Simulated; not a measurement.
TiO2:
Space group Pbcn (No. 60); a = 4.5450 Å, b = 5.5136 Å, c = 4.8941 Å, α = 90.00°, β = 90.00°, γ = 90.00°

```
atom  site  symmetry       x       y       z
----  ----  --------  ------  ------  ------
Ti      4c       .2.  0.0000  0.1757  0.7500
O       8d         1  0.2289  0.1182  0.4191
```

Relaxed at zero pressure with r²SCAN (plane waves, PAW).

**Question.** The volume is raised by 3 % and shape and atoms relax at that volume. What pressure results, and how do the axes share the change?

**Answer.** -6.3 GPa; a 0.9 %, b 1.3 %, c 0.8 %; the energy rises by 6 meV/atom.

**Question.** The gap sampled on the k-mesh is 3.05 eV before. And after?

**Answer.** 2.96 eV.

**Question.** Give the new structure.

**Answer.** 
Space group Pbcn (No. 60); a = 4.5854 Å, b = 5.5851 Å, c = 4.9326 Å, α = 90.00°, β = 90.00°, γ = 90.00°

| atom | site | symmetry | x | y | z |
|---|---|---|---|---|---|
| Ti | 4c | .2. | 0.0000 | 0.1767 | 0.7500 |
| O | 8d | 1 | 0.2282 | 0.1207 | 0.4188 |

The phase is kept; no other phase was compared at this pressure.

This is a known high-pressure phase of the composition, computed here at zero pressure and temperature. The cell was relaxed with r²SCAN under the symmetry of its start; whether a distortion lowers the energy is not shown. The run is not spin-polarised.

Potentials: the later of the program's two PAW sets.
